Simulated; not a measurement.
The relaxed structure here is a generated cell of P: the first start was made by placing the elements on the sites of a structure type, and the end was not matched to a known phase here, so it may be hypothetical. Known forms of P include space group No. 64.

A relaxed structure of P. Space group Pm-3n (No. 223). These are PBEsol (plane waves to 420 eV, PAW, scalar-relativistic) values and carry that method's errors.

```xyz
8
Lattice="4.8386 0.0000 0.0000 0.0000 4.8386 0.0000 0.0000 0.0000 4.8386" Properties=species:S:1:pos:R:3 pbc="T T T"
P      1.2096     0.0000     2.4193
P      3.6289     0.0000     2.4193
P      0.0000     2.4193     1.2096
P      0.0000     2.4193     3.6289
P      2.4193     1.2096     0.0000
P      2.4193     3.6289     0.0000
P      0.0000     0.0000     0.0000
P      2.4193     2.4193     2.4193
```

```yaml
volume_per_atom: 14.16 Å³
band_gap: no gap (metallic)
Density of states at the Fermi level: about 0.55 states/eV/atom (0.05 eV Fermi–Dirac broadening, 10×10×10 k-mesh)
shortest_distances: P–P 2.42 Å
k-mesh: 10×10×10
```

No spin polarisation in the result.

The run could not lose the symmetry of its start, so the end can be a saddle point.

All atoms sit on sites fixed by symmetry, so only the cell could relax.
